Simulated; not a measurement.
Co (dhcp (α-La type)), relaxed with r²SCAN (plane waves, PAW): a = 2.4727 Å, b = 2.4727 Å, c = 8.0733 Å, α = 90.00°, β = 90.00°, γ = 120.00°.

```
Property                                                                        Value
---------------------------  --------------------------------------------------------
spin order and moments (μB)  ferromagnetic; net 1.79 per atom; largest site about 1.9
```

Q: The same phase is relaxed and computed with PBE+D3(BJ) in the same code. What are the cell and these values now?

A: a = b = 2.471 Å, c = 8.004 Å, α = β = 90.00°, γ = 120.00°.

* **spin order and moments (μB)**: ferromagnetic; net 1.62 per atom; largest site about 1.7

Spin orders computed, not proven ground states: Co, dhcp (α-La type) with r²SCAN ferromagnetic; Co, dhcp (α-La type) with PBE+D3(BJ) ferromagnetic. Not the usual ambient phase: Co, dhcp (α-La type). All cells were relaxed under the symmetry of their starts (and spin orders); stability against distortions was not tested throughout.

Potentials: the later of the program's two PAW sets.

The program is a plane-wave DFT code.
